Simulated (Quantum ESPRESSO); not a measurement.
Field gradients of SrC2 from the PAW reconstruction of the field gradient on a scalar-relativistic PBE ground state (a modified build of Quantum ESPRESSO, JTH datasets). The input of pw.x:

```
&CONTROL
  calculation = 'scf'
  prefix = 'x'
  pseudo_dir = './pseudo'
  outdir = './out'
  tprnfor = .true.
/
&SYSTEM
  ibrav = 0
  nat = 6
  ntyp = 2
  ecutwfc = 40
  ecutrho = 160
  occupations = 'fixed'
  nbnd = 22
/
&ELECTRONS
  conv_thr = 1e-11
/
ATOMIC_SPECIES
Sr 87.620 Sr.GGA_PBE-JTH.UPF
C 12.011 C.GGA_PBE-JTH.UPF
CELL_PARAMETERS angstrom
    3.529130000000    -2.215835000000     0.000000000000
    3.529130000000     2.215835000000     0.000000000000
   -2.385470000000     0.000000000000     7.414393000000
ATOMIC_POSITIONS crystal
Sr     0.178830000000     0.821170000000     0.750000000000
Sr     0.821170000000     0.178830000000     0.250000000000
C      0.422270000000     0.128390000000     0.557610000000
C      0.577730000000     0.871610000000     0.442390000000
C      0.871610000000     0.577730000000     0.942390000000
C      0.128390000000     0.422270000000     0.057610000000
K_POINTS automatic
6 6 3 0 0 0
```
Geometry: a computed entry of the Materials Project; it was not checked against measured cells. It is SrC2 in C2/c; whether this form has been observed was not checked. Stability against distortions was not tested. Forces on the atoms reach 0.34 eV/Å at this level.

Vzz is the sum of three terms, each taken along its main axis: the smooth valence density, the ions (nucleus and frozen core) with the augmentation charges of all other spheres, and the all-electron minus smooth density in the atom's own sphere. The split hangs on the datasets.  Cores are frozen. Against all-electron runs on small test molecules, this scheme's |Vzz| missed by +9 % on C. Sr had no test against all-electron runs.

```csv
site,smooth valence density,ions and other spheres,own sphere,Vzz (a.u.)
"Sr (atoms 1, 2)",0.003,0.001,[?],[?]
"C (atoms 3, 4, 5, 6)",-0.865,0.563,[?],[?]
```

Question: Fill in the missing entries.

Answer: 
- Sr (atoms 1, 2), own sphere: 0.302
- Sr (atoms 1, 2), Vzz (a.u.): 0.306
- C (atoms 3, 4, 5, 6), own sphere: -0.460
- C (atoms 3, 4, 5, 6), Vzz (a.u.): -0.761
